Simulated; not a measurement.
BaF2:
```xyz
3
Lattice="0.0000 3.0686 3.0686 3.0686 0.0000 3.0686 3.0686 3.0686 0.0000" Properties=species:S:1:pos:R:3 pbc="T T T"
Ba     0.0000     0.0000     0.0000
F      1.5343     1.5343     1.5343
F      4.6029     4.6029     4.6029
```

Relaxed with PBEsol. Special points in fractions of this cell's reciprocal vectors: Γ (0.000, 0.000, 0.000); X (0.500, 0.000, 0.500); U (0.625, 0.250, 0.625); K (0.375, 0.375, 0.750); L (0.500, 0.500, 0.500); W (0.500, 0.250, 0.750).

Q: List the band energies nearest the valence-band maximum at these points for PBEsol with spin–orbit coupling (plane waves, PAW).

A: In eV from the valence-band maximum; about four levels below and three above (degenerate sets whole), none deeper than 8.9 eV; points with the same levels are listed once.

```
k                    below                          above
-  -----------------------  -----------------------------
Γ  -0.09 -0.09 -0.09 -0.09  6.81 6.81 9.29 9.29 9.29 9.29
X  -0.25 -0.25 -0.20 -0.20            7.28 7.28 9.12 9.12
U  -0.28 -0.28 -0.19 -0.19            7.53 7.53 9.50 9.50
L  -0.25 -0.25 -0.12 -0.12            9.22 9.22 9.30 9.30
W  -0.33 -0.33 -0.27 -0.27            7.54 7.54 9.89 9.89
```

Space group Fm-3m (fluorite). The PBEsol relaxation kept the symmetry of its start.

Potentials: the earlier of the program's two PAW sets. The files were generated under PBE; for other functionals the program regenerates the frozen cores, and for LDA and PBEsol the local potential too.
